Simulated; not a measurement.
Consider the following.

PtAs2 (space group Pa-3)

```
PtAs2
1.0
    5.94345     0.00000     0.00000
    0.00000     5.94345     0.00000
    0.00000     0.00000     5.94345
As Pt
8 4
Direct
  0.38305   0.38305   0.38305
  0.61695   0.61695   0.61695
  0.11695   0.61695   0.88305
  0.88305   0.38305   0.11695
  0.88305   0.11695   0.61695
  0.11695   0.88305   0.38305
  0.61695   0.88305   0.11695
  0.38305   0.11695   0.88305
  0.00000   0.00000   0.00000
  0.50000   0.00000   0.50000
  0.50000   0.50000   0.00000
  0.00000   0.50000   0.50000
```

The atoms are displaced by Q × the pattern below (from a DFPT mode at Γ, largest move 1; Q in Å), at fixed cell. It is one choice among 3 degenerate patterns.

```tsv
atom	x	y	z
As1	-0.405	-0.478	0.779
As2	-0.405	-0.478	0.779
As3	-0.405	-0.478	-0.779
As4	-0.405	-0.478	-0.779
As5	-0.405	0.478	-0.779
As6	-0.405	0.478	-0.779
As7	-0.405	0.478	0.779
As8	-0.405	0.478	0.779
Pt9	0.311	0.067	0.435
Pt10	0.311	0.067	-0.435
Pt11	0.311	-0.067	-0.435
Pt12	0.311	-0.067	0.435
```

The numbers are results of LDA (plane waves to 420 eV, PAW, scalar-relativistic), not measurements. k mesh 5×5×5 (Γ-centred), Fermi-Dirac smearing 0.05 eV. The energy includes the smearing's −TS. As the smearing reaches across the gap at some points, energies and forces of such displacements shift with the k mesh and the smearing. PtAs2 is run without spin polarisation. PtAs2 was relaxed with its symmetry unable to fall. Spin-orbit coupling is left out, though Pt is heavy. The zero of ΔE is the undisplaced structure.

The scan covers Q from -0.280 to 0.280 Å in 13 points.

Task: Is the energy the same for equal positive and negative displacements?

Result: Even: the same for both signs.

Task: Is this a single well or a double well?

Result: A single well with its minimum at or next to zero displacement.

Task: Which space group does the distorted structure have?

Result: Pca2_1 (No. 29), lowered from Pa-3.

Task: What is the energy change at Q = 0.280 Å?

Result: 7724 meV/cell.

Task: What harmonic wavenumber does the curvature at Q = 0 give?

Result: 241 cm⁻¹.

(A displaced cell: forces are minus the slopes of the energy, force constants its curvatures, and phonons follow from these.)
